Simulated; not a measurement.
BaTiO3:
Space group P4mm (No. 99); a = b = 3.950 Å, c = 4.139 Å, α = β = γ = 90.00°

| atom | site | symmetry | x | y | z |
|---|---|---|---|---|---|
| Ba | 1b | 4mm | 0.5000 | 0.5000 | 0.5886 |
| Ti | 1a | 4mm | 0.0000 | 0.0000 | 0.1071 |
| O | 2c | 2mm. | 0.0000 | 0.5000 | 0.0618 |
| O | 1a | 4mm | 0.0000 | 0.0000 | 0.5407 |

Relaxed at zero pressure with HSE06 (plane waves, PAW).

**Question.** The volume is lowered by 6 % and shape and atoms relax at that volume. What pressure results, and how do the axes share the change?

**Answer.** 8.4 GPa; a -0.8 %, b -0.8 %, c -4.4 %; the energy rises by 18 meV/atom.

**Question.** Give the new structure.

**Answer.** 
Space group P4mm (No. 99); a = b = 3.9165 Å, c = 3.9571 Å, α = β = γ = 90.00°

| atom | site | symmetry | x | y | z |
|---|---|---|---|---|---|
| Ba | 1b | 4mm | 0.5000 | 0.5000 | 0.5783 |
| Ti | 1a | 4mm | 0.0000 | 0.0000 | 0.0913 |
| O | 2c | 2mm. | 0.0000 | 0.5000 | 0.0659 |
| O | 1a | 4mm | 0.0000 | 0.0000 | 0.5586 |

The phase is kept; no other phase was compared at this pressure.

The HSE06 relaxation kept the symmetry of its start. No spin polarisation was allowed. Scalar-relativistic: spin–orbit coupling is off unless named, which matters more the heavier the elements.

Potentials: the earlier of the program's two PAW sets. The files were generated under PBE; for other functionals the program regenerates the frozen cores, and for LDA and PBEsol the local potential too.
